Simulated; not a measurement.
Starting cell, ZrSiS (space group P4/nmm):

```
ZrSiS
1.0
    6.99600     0.00000     0.00000
    3.49800     3.49800     0.00000
    0.00000     0.00000     7.97281
Zr Si S
4 4 4
Direct
  0.75000   0.50000   0.72860
  0.25000   0.50000   0.72860
  0.25000   0.00000   0.27140
  0.75000   0.00000   0.27140
  0.00000   0.00000   0.00000
  0.50000   0.00000   0.00000
  0.00000   0.50000   0.00000
  0.50000   0.50000   0.00000
  0.25000   0.00000   0.62028
  0.75000   0.00000   0.62028
  0.75000   0.50000   0.37972
  0.25000   0.50000   0.37972
```

A phonon eigenvector at M = (0.5, 0.5, 0.0) is frozen into this cell: atom i moves by Q times the vector below, so Q is the largest atomic displacement, in Å. The cell is held. It is one choice among 2 degenerate patterns. (q is in reciprocal vectors of the primitive cell; the cell shown is doubled to hold the pattern.)

```tsv
atom	x	y	z
Zr1	0.999	-0.049	0.000
Zr2	-0.999	0.049	0.000
Zr3	0.049	-0.999	0.000
Zr4	-0.049	0.999	0.000
Si5	0.000	0.000	0.022
Si6	0.000	0.000	-0.022
Si7	0.000	0.000	0.444
Si8	0.000	0.000	-0.444
S9	0.041	-0.832	0.000
S10	-0.041	0.832	0.000
S11	0.832	-0.041	0.000
S12	-0.832	0.041	0.000
```

These are LDA (plane waves to 420 eV, PAW, scalar-relativistic) values and carry that method's errors. k mesh 13×13×6 (Γ-centred), Fermi-Dirac smearing 0.05 eV. With partly filled bands, energies and forces of such displacements shift with the k mesh and the smearing. ZrSiS is run without spin polarisation. ZrSiS was relaxed with its symmetry unable to fall.

```json
[
 {"Q (Å)": "-0.180", "−dE/dQ from forces (eV/Å)": "8.598"},
 {"Q (Å)": "-0.150", "−dE/dQ from forces (eV/Å)": "7.183"},
 {"Q (Å)": "-0.120", "−dE/dQ from forces (eV/Å)": "5.754"},
 {"Q (Å)": "-0.090", "−dE/dQ from forces (eV/Å)": "4.316"},
 {"Q (Å)": "-0.060", "−dE/dQ from forces (eV/Å)": "2.876"},
 {"Q (Å)": "-0.030", "−dE/dQ from forces (eV/Å)": "1.438"},
 {"Q (Å)": "0.000", "−dE/dQ from forces (eV/Å)": "0.000"},
 {"Q (Å)": "0.030", "−dE/dQ from forces (eV/Å)": "-1.438"},
 {"Q (Å)": "0.060", "−dE/dQ from forces (eV/Å)": "-2.876"},
 {"Q (Å)": "0.090", "−dE/dQ from forces (eV/Å)": "-4.316"},
 {"Q (Å)": "0.120", "−dE/dQ from forces (eV/Å)": "-5.754"},
 {"Q (Å)": "0.150", "−dE/dQ from forces (eV/Å)": "-7.183"},
 {"Q (Å)": "0.180", "−dE/dQ from forces (eV/Å)": "-8.598"}
]
```

**Question.** What harmonic wavenumber does the curvature at Q = 0 give?

**Answer.** 167 cm⁻¹. E″ = 47.92 eV/Å², M = Σ mᵢ|uᵢ|² = 465.0 u, ν̃ = 521.5·√(|E″|/M).

(For displaced atoms, the force is minus the slope of the energy, and its curvature is a force constant, which sets phonon frequencies.)
